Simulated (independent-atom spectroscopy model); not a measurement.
**Electron backscattering and penetration of LaSeCl**

Material: LaSeCl, density 5.519 g/cm³ (from a DFT-relaxed cell). Monte Carlo simulation with 6000 electron tracks, free-atom Dirac elastic cross sections and the Joy-Luo stopping power; no straggling, secondaries or channelling.

Input settings:

```yaml
task: "sem"
elements: ["La", "Se", "Cl"]
counts: [1, 1, 1]
density: 5.519   # g/cm^3
beam_energy: [5, 7, 20]   # keV
tilt: 0   # deg
```

Beam tilt 0° from the normal.

| beam (keV) | backscatter coefficient | mean exit energy / beam energy | depth holding 99 % of tracks (nm) | median deposition depth (nm) | radius holding 90 % of exits (nm) |
| --- | --- | --- | --- | --- | --- |
| 5 | 0.36 | 0.72 | 200 | 59 | 99 |
| 7 | 0.36 | 0.72 | 330 | 99 | 170 |
| 20 | 0.36 | 0.73 | 1700 | 530 | 950 |

Run: 1.2 s of CPU time on 1 thread of Intel(R) Xeon(R) Processor @ 2.60GHz (shared host), peak memory 0.87 GiB.
